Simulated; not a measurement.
ZnInGaO₄ in space group R3m (No. 160; Pearson symbol hR7), an ordered model of the layered oxide in which Zn and Ga really share their sites at random, at seven volumes, the unnamed program at the HSE06 level (PAW), shape and atoms relaxed at each. One row is withheld.

```json
[
 {"V (Å³/atom)": "10.607", "P (GPa)": "20.86", "gap on the k-mesh (eV)": "3.50"},
 {"V (Å³/atom)": "10.957", "P (GPa)": "12.74", "gap on the k-mesh (eV)": "3.34"},
 {"V (Å³/atom)": "11.306", "P (GPa)": "?", "gap on the k-mesh (eV)": "?"},
 {"V (Å³/atom)": "11.656", "P (GPa)": "-0.01", "gap on the k-mesh (eV)": "3.03"},
 {"V (Å³/atom)": "12.006", "P (GPa)": "-4.99", "gap on the k-mesh (eV)": "2.89"},
 {"V (Å³/atom)": "12.355", "P (GPa)": "-9.21", "gap on the k-mesh (eV)": "2.75"},
 {"V (Å³/atom)": "12.705", "P (GPa)": "-12.80", "gap on the k-mesh (eV)": "2.62"}
]
```

### Question
Fit the shown pressures and predict the withheld one.

### Answer
Third-order Birch–Murnaghan: P = (3/2)B₀(x^(7/2) − x^(5/2))[1 + (3/4)(B′ − 4)(x − 1)] with x = (V₀/V)^(2/3). Least squares on the six rows gives V₀ = 11.655 Å³/atom, B₀ = 179.6 GPa, B′ = 4.42. At V = 11.306, x = 1.0205 and P = 5.84 GPa. The run itself gave 5.84 GPa.

### Question
Do the same for the gap.

### Answer
A parabola in y = ln(V/V₀) gives E_g = 3.03 + (-4.9)y + (1)y² eV; at y = -0.0304 that is 3.18 eV. The run gave 3.19 eV.

The HSE06 relaxation kept the symmetry of its start. Scalar-relativistic: spin–orbit coupling is off unless named, which matters more the heavier the elements.

Potentials: the later of the program's two PAW sets.
